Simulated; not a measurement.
BaTiO3:
```
CELL_PARAMETERS angstrom
      3.93514     0.00000     0.00000
      0.00000     3.93514     0.00000
      0.00000     0.00000     3.93514
ATOMIC_POSITIONS crystal
  Ba 0.50000 0.50000 0.50000
  Ti 0.00000 0.00000 0.00000
  O  0.50000 0.00000 0.00000
  O  0.00000 0.50000 0.00000
  O  0.00000 0.00000 0.50000
```

Tensor components refer to the Cartesian frame of this cell.

Task: Give the high-frequency dielectric tensor and the Born effective charge tensors of the independent atoms from DFPT, DFT-LDA with PAW potentials.

Result: 
ε∞:
```
6.72  0.00  0.00
0.00  6.72  0.00
0.00  0.00  6.72
```
Z* of atom 1 (Ba), rows: field, columns: displacement, in e:
```
2.78  0.00  0.00
0.00  2.78  0.00
0.00  0.00  2.78
```
Z* of atom 2 (Ti), rows: field, columns: displacement, in e:
```
7.35  0.00  0.00
0.00  7.35  0.00
0.00  0.00  7.35
```
Z* of atom 3 (O), rows: field, columns: displacement, in e:
```
-5.78   0.00   0.00
 0.00  -2.18   0.00
 0.00   0.00  -2.18
```

Space group Pm-3m (cubic perovskite). This is a known high-temperature phase of the composition, computed here at zero pressure and temperature. The cell was relaxed with LDA under the symmetry of its start. At this level the phase is dynamically unstable (imaginary phonons). No spin polarisation was allowed. Spin–orbit coupling is left out wherever it is not named.

Potentials: the earlier of the program's two PAW sets. The files were generated under PBE; for other functionals the program regenerates the frozen cores, and for LDA and PBEsol the local potential too.
